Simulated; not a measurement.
According to the unnamed program at the LDA level (PAW), Mn in the bcc (W type) structure (Im-3m) relaxes to a = 2.724 Å.

Electronic character: metallic (no gap). The magnetic state found is non-magnetic (starting moments vanished).

This is a known high-temperature phase of the composition, computed here at zero pressure and temperature. The cell was relaxed with LDA under the symmetry of its start; its stability against distortions is not shown here. The workflow began spin-polarised and lost its moments.

Potentials: the later of the program's two PAW sets.
